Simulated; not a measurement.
AlPd:
```yaml
crystal:
  lattice:
    - [0.00000, 2.53392, 2.53392]
    - [2.53392, 0.00000, 2.53392]
    - [2.53392, 2.53392, 0.00000]
  atoms:
    - { symbol: Pd, position: [0.00000, 0.00000, 0.00000] }
    - { symbol: Al, position: [0.50000, 0.50000, 0.50000] }
```

Relaxed with PBEsol. Special points in fractions of this cell's reciprocal vectors: Γ (0.000, 0.000, 0.000); X (0.500, 0.000, 0.500); U (0.625, 0.250, 0.625); K (0.375, 0.375, 0.750); L (0.500, 0.500, 0.500); W (0.500, 0.250, 0.750).

Question: List the band energies nearest the Fermi level at these points for DFT-PBEsol with spin–orbit coupling with PAW potentials.

Answer: In eV from the Fermi level; about four levels below and three above (degenerate sets whole), none deeper than 8.9 eV; points with the same levels are listed once.

```json
[
 {"k": "Γ", "below": "-3.70 -3.70 -3.70 -3.70", "above": "5.39 5.39 5.61 5.61 5.61 5.61"},
 {"k": "X", "below": "-2.54 -2.54 -0.27 -0.27", "above": "1.27 1.27 1.47 1.47"},
 {"k": "U", "below": "-1.07 -1.07 -0.01 -0.01", "above": "2.83 2.83 6.69 6.69"},
 {"k": "L", "below": "-2.88 -2.88 -1.36 -1.36", "above": "6.43 6.43 6.72 6.72"},
 {"k": "W", "below": "-0.43 -0.43 -0.36 -0.36", "above": "0.69 0.69 10.29 10.29"}
]
```

Space group Fm-3m (rock salt). The start of the workflow was typed in or built on a structure type; neither database checked (COD, Materials Project) lists it. Whether it is the stable phase at ambient conditions was not checked. The PBEsol relaxation kept the symmetry of its start. At this level the phase is mechanically unstable. The run is not spin-polarised.

Potentials: the earlier of the program's two PAW sets. The files were generated under PBE; for other functionals the program regenerates the frozen cores, and for LDA and PBEsol the local potential too.
